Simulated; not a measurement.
# Os4W, settings compared

input.yaml:

```yaml
crystal:
  lattice:
    - [0.0, 0.0, 3.797087]
    - [3.061822, -3.061822, 1.898544]
    - [3.061822, 3.061822, -1.898544]
  atoms:
    - { symbol: Os, position: [0.4, 0.8, 0.6] }
    - { symbol: Os, position: [0.2, 0.4, 0.8] }
    - { symbol: Os, position: [0.6, 0.2, 0.4] }
    - { symbol: Os, position: [0.8, 0.6, 0.2] }
    - { symbol: W, position: [0.0, 0.0, 0.0] }
  symmetry: { tolerance: 0.0003 }
kpoints:
  mp_grid: { grid: [6, 6, 6], shift: [0, 0, 0] }
magnetization:
  spin_polarized: false
scf:
  occupations: { method: fermi_dirac, width: 0.0668 }
hamiltonian:
  pseudopotentials: { kind: paw }
  xc: r2scan
basis:
  ecutwfc: 500
output:
  forces: true
  stress: true
  eigenvalues: true
```

Run with:

```bash
dft run input.yaml --threads 1 --pin off --max-ram 2560MiB --backend cpu --events-out ev --progress --plain --runs-dir out
```

Origin of the cell: a known structure type with other elements, at an estimated volume, so it need not be a known compound.

Output of this run (shortened):

```
Pseudopotentials: kind: paw
Pseudopotential: Os, paw, valence charge 16, recommended cutoff 500 eV (meta_gga), Os.paw
Pseudopotential: W, paw, valence charge 14, recommended cutoff 500 eV (meta_gga), W.paw
Functional definition: r2SCAN
  exchange = r2scan_x(k0 = k0, k1 = k1, a1 = a1)
  correlation = r2scan_c
Crystal: 5 atoms, lattice volume = 71.194 Å³
Basis set: ecut = 500 eV, 1799 PW (Γ), exchange–correlation on 120×144×144 points (64 copies of the dense FFT grid, shifted against one another)
Bands: 47, of which v1, the nominal top of the filled ones, is band 39 counted from 1 (38 counted from 0)
Symmetry: 8 space group operations
Space group: I4/m (ITA 87), of the structure as read, at distance tolerance 1.2e-3 Å
[… 7 lines left out …]
Initial density: superposition of atomic densities (neutral atoms: chi_scale 0, normalization atom), corrected by the library's trained network
Functional: x = r2scan, c = r2scan; τ floored in thin density (d = 2e-4 eV/Å³)
SCF iter   1: F=—  HF=-55987.196588 eV  Δρ=1.46e-2  dr2=2.09e-1  dr2_τ=1.41e-1  defer=3
SCF iter   2: F=—  HF=-55987.260676 eV  Δρ=5.69e-3  dr2=9.48e-3  dr2_τ=1.11e-2  defer=24
SCF iter   3: F=—  HF=-55987.264754 eV  Δρ=2.85e-3  dr2=3.05e-3  dr2_τ=3.49e-4  defer=24
SCF iter   4: F=—  HF=-55987.265479 eV  Δρ=3.98e-4  dr2=8.12e-5  dr2_τ=1.22e-5  defer=24
SCF iter   5: F=—  HF=-55987.265514 eV  Δρ=1.60e-4  dr2=4.47e-5  dr2_τ=3.11e-6  defer=24
SCF iter   6: F=—  HF=-55987.265511 eV  Δρ=4.00e-5  dr2=2.93e-6  dr2_τ=1.16e-8  defer=24
SCF iter   7: F=-55987.265511 eV  HF=-55987.265511 eV  Δρ=6.55e-6  dr2=4.87e-8  dr2_τ=1.03e-9
SCF 1 converged in 7 iterations: F = -55987.265511 eV  dr2 = 4.87e-8
SCF converged after 7 iterations
Free energy (F): -55987.265511 eV
Harris-Foulkes:  -55987.265511 eV  (|F-HF|=1.64e-8)
Internal energy: -55987.198018 eV  (E = F + TS)
E sigma→0 (E₀):  -55987.231764 eV
Entropy (-TS):   -0.067493 eV (-13.499 meV/atom)
Fermi energy:    25.105294 eV
--- Per-component energies (eV) ---
  E_band       = -412.501125
  E_kinetic    = 2707.502261
  E_local      = -3764.531100  (includes V_loc(G=0)·N_el)
  E_nonlocal   = -3.669379
  E_hartree    = 1540.370324
  E_xc         = -1262.341070
  E_vxc        = -1519.043006  (∫ρ·V_xc dr)
  E_paw        = -44749.873451  (= ΣΔE_a)
  E_vpaw       = -1000.658425  (= ΣTr[D̂ρ^β])
  E_aug_tail   = -0.000609  (compensation charges beyond the density's cutoff)
  E_vtau       = 87.160530  (kinetic-family band-sum trace: ∫τ·v_τ [+ j·A + Jᵃ·Aᵃ] dr)
  E_ewald      = -10452.526995
  E_core_change = -2.128000  (= ΣΔE_core)
  E_smearing   = -0.067493  (= −TS)
  Σ components = -55987.265511   (vs F -55987.265511, Δ=0.00e0)
--- Forces (eV/Å), atoms counted from 1 ---
  atom   1  Os    -0.546774     0.185511    -0.000000
  atom   2  Os    -0.185511    -0.546774     0.000000
  atom   3  Os     0.546774    -0.185511     0.000000
  atom   4  Os     0.185511     0.546774    -0.000000
  atom   5  W     -0.000000     0.000000     0.000000
  max |Σ_I F_I| component: 5.55e-17 eV/Å
--- Stress (GPa, compression-positive) ---
        4.142321      -0.000000       0.000000
        0.000000       4.142321       0.000000
       -0.000000       0.000000       8.284755
  P = ⅓ Tr σ = 5.5231 GPa (55.231 kbar)
```

The same input was run again with these changes:

1. `hamiltonian.dispersion` default → d4; `scf.eigensolver.kind` default → davidson; `scf.mixing.algorithm` default → broyden; `scf.mixing.beta` default → 0.2
2. `hamiltonian.pseudopotentials` { kind: paw } → { kind: nc, accuracy: standard }
3. `crystal.symmetry` { tolerance: 0.0003 } → { detect: false }
4. `total_charge` default → 0.5; `scf.max_iter` default → 80

| run | end | SCF iterations | P (GPa) | max force component (eV/Å) | moment (μB) | ΔE(σ→0) (meV/atom) |
| --- | --- | --- | --- | --- | --- | --- |
| base | converged | 7 | 5.52 | 0.547 | – | 0 |
| 1 | converged | 11 | 3.49 | 0.547 | – | – |
| 2 | converged | 8 | 3.74 | 0.518 | – | – |
| 3 | converged | 8 | 5.52 | 0.547 | – | 0.00 |
| 4 | converged | 8 | – | 0.641 | – | – |

Energies are compared only where functional, datasets, charge and starting cell are the same.

Not properties of the system: run 4 (a charge that the system can't hold).

Caveats of the base run: no moments, though an odd count or open d shells may carry them; no spin-orbit coupling, though heavy elements are present; the k mesh is coarse if the cell is a metal.

Run 2: the cutoff lies below the datasets' advice; the norm-conserving files were made for PBE, not for this functional.
Run 4: charged cell with a uniform background, whose pressure depends on convention.

The base run took 7.8 s on 1 thread of Intel(R) Xeon(R) 6975P-C (Granite Rapids), on a shared host, peak memory 0.64 GiB, from the program's own first density.
